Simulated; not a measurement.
BeO (wurtzite, P6_3mc) at seven volumes, PBEsol in a plane-wave PAW code, shape and atoms relaxed at each. One row is withheld.

| V (Å³/atom) | P (GPa) | gap on the k-mesh (eV) |
|---|---|---|
| 6.247 | 24.44 | 8.53 |
| 6.453 | 15.10 | 8.17 |
| 6.659 | 7.01 | 7.83 |
| 6.865 | 0.00 | 7.51 |
| 7.071 | -6.09 | 7.21 |
| 7.277 | -11.38 | 6.92 |
| 7.483 | ? | ? |

### Question
Fit the shown pressures and predict the withheld one.

### Answer
P = (3/2)B₀(x^(7/2) − x^(5/2))[1 + (3/4)(B′ − 4)(x − 1)] with x = (V₀/V)^(2/3). Least squares on the six rows gives V₀ = 6.865 Å³/atom, B₀ = 218 GPa, B′ = 3.71. At V = 7.483, x = 0.9442 and P = -16.01 GPa. The run itself gave -15.97 GPa.

### Question
Do the same for the gap.

### Answer
A parabola in y = ln(V/V₀) gives E_g = 7.51 + (-10.4)y + (5)y² eV; at y = 0.0862 that is 6.65 eV. The run gave 6.64 eV.

The cell was relaxed with PBEsol under the symmetry of its start; of distortions, only those at the zone centre were tested.

Potentials: the later of the program's two PAW sets.
